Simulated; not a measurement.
# Quadrupolar parameters in Ba3LaZnReWO12

The cell is a Materials Project structure (computed, not necessarily an observed phase), taken as it stands.

```cif
data_structure
_symmetry_space_group_name_H-M 'P 1'
_symmetry_Int_Tables_number 1
_cell_length_a 9.8289
_cell_length_b 9.8289
_cell_length_c 9.8289
_cell_angle_alpha 33.953
_cell_angle_beta 33.953
_cell_angle_gamma 33.953
_cell_volume 264.00
loop_
_atom_site_label
_atom_site_type_symbol
_atom_site_fract_x
_atom_site_fract_y
_atom_site_fract_z
_atom_site_occupancy
Ba1 Ba 0.70845 0.70845 0.70845 1
Ba2 Ba 0.29117 0.29117 0.29117 1
Ba3 Ba 0.13096 0.13096 0.13096 1
La4 La 0.87267 0.87267 0.87267 1
Zn5 Zn 0.99932 0.99932 0.99932 1
Re6 Re 0.42205 0.42205 0.42205 1
W7 W 0.57785 0.57785 0.57785 1
O8 O 0.78480 0.78480 0.28995 1
O9 O 0.28995 0.78480 0.78480 1
O10 O 0.78480 0.28995 0.78480 1
O11 O 0.37899 0.86930 0.37899 1
O12 O 0.86930 0.37899 0.37899 1
O13 O 0.37899 0.37899 0.86930 1
O14 O 0.61648 0.61648 0.14008 1
O15 O 0.14008 0.61648 0.61648 1
O16 O 0.61648 0.14008 0.61648 1
O17 O 0.22228 0.69309 0.22228 1
O18 O 0.69309 0.22228 0.22228 1
O19 O 0.22228 0.22228 0.69309 1
```

Sites (sets of like atoms) are named by element and the number of their first atom in this list.

All values are calculated (DFT, r2SCAN, plane waves and PAW, scalar-relativistic, 500 eV cutoff, Γ-centred 5×5×5 k-points, Fermi–Dirac smearing 0.02 eV), not measured.

Conventions: |V_zz| ≥ |V_yy| ≥ |V_xx|, η = (V_xx − V_yy)/V_zz, C_Q = eQV_zz/h. ν_Q = 3|C_Q|/[2I(2I − 1)].

¹³⁷Ba: I = 3/2, Q = 236.0 mb; La-139: I = 7/2, Q = 206.0 mb; ⁶⁷Zn: I = 5/2, Q = 122.0 mb; 187Re: I = 5/2, Q = 2070 mb; ¹⁷O: I = 5/2, Q = -25.58 mb. Q values from Pyykkö, Mol. Phys. 116, 1328 (2018).

(1) Which values are expected at the nuclei?

## Answers

(1) 

```json
{"site": "Ba1", "atoms (order as listed)": "1", "first shell": "12 O at 2.87–2.96 Å", "C_Q (MHz)": "11.1", "η": "0.00", "ν_Q (MHz)": "5.54"}
{"site": "Ba2", "atoms (order as listed)": "2", "first shell": "12 O at 2.84–2.90 Å", "C_Q (MHz)": "1.77", "η": "0.00", "ν_Q (MHz)": "0.883"}
{"site": "Ba3", "atoms (order as listed)": "3", "first shell": "12 O at 2.75–2.94 Å", "C_Q (MHz)": "-23.1", "η": "0.00", "ν_Q (MHz)": "11.5"}
{"site": "La", "atoms (order as listed)": "4", "first shell": "12 O at 2.79–2.87 Å", "C_Q (MHz)": "-8.76", "η": "0.00", "ν_Q (MHz)": "0.626"}
{"site": "Zn", "atoms (order as listed)": "5", "first shell": "6 O at 2.11–2.18 Å", "C_Q (MHz)": "-1.71", "η": "0.00", "ν_Q (MHz)": "0.257"}
{"site": "Re", "atoms (order as listed)": "6", "first shell": "6 O at 1.86–1.96 Å", "C_Q (MHz)": "136", "η": "0.00", "ν_Q (MHz)": "20.4"}
{"site": "O8", "atoms (order as listed)": "8, 9, 10", "first shell": "1 W at 2.01 Å, 1 Zn at 2.11 Å, angle 178°; also 1 La at 2.79 Å, 3 Ba at 2.87–2.96 Å", "C_Q (MHz)": "2.20", "η": "0.88", "ν_Q (MHz)": "0.330"}
{"site": "O11", "atoms (order as listed)": "11, 12, 13", "first shell": "1 W at 1.90 Å; also 2 Ba at 2.75–2.84 Å, 2 La at 2.87 Å", "C_Q (MHz)": "-1.65", "η": "0.77", "ν_Q (MHz)": "0.248"}
{"site": "O14", "atoms (order as listed)": "14, 15, 16", "first shell": "1 Re at 1.86 Å; also 1 La at 2.85 Å, 3 Ba at 2.87–2.88 Å", "C_Q (MHz)": "-1.52", "η": "0.53", "ν_Q (MHz)": "0.228"}
{"site": "O17", "atoms (order as listed)": "17, 18, 19", "first shell": "1 Re at 1.96 Å, 1 Zn at 2.18 Å, angle 179°; also 4 Ba at 2.87–2.94 Å", "C_Q (MHz)": "-3.22", "η": "0.03", "ν_Q (MHz)": "0.483"}
```

An axis of threefold or higher order runs through Ba1, Ba2, Ba3, La, Zn and Re, so V_zz lies along it and η is zero. At O17 V_zz points along the line of its two bonds (within 5°).

W has no stable isotope with a ground-state quadrupole moment in the table, so these sites are left out.

At this cell the r2SCAN pressure is -7 GPa, so with r2SCAN the cell would shrink if it were relaxed. The entry's cell may itself be off. The largest force is 1.1 eV/Å, so the atoms aren't at the calculated equilibrium and relaxing them would move these values. Spin–orbit coupling is left out, which by the program's warning shifts gradients at and beside Re by some per cent, and by up to a factor of two. With these PAW files V_zz is typically within 2 to 3 % of all-electron values, but misses above 10 % occur on Zn.

Hardware: 1 thread of Intel Xeon 6975P-C (Granite Rapids) (x86_64; 16 cores open to the job, memory cap 2.5 GiB, no GPU), a shared host with a load of 0.5 a core. Wall time 1.9 min, CPU time 1.9 min, peak memory 1.4 GiB.
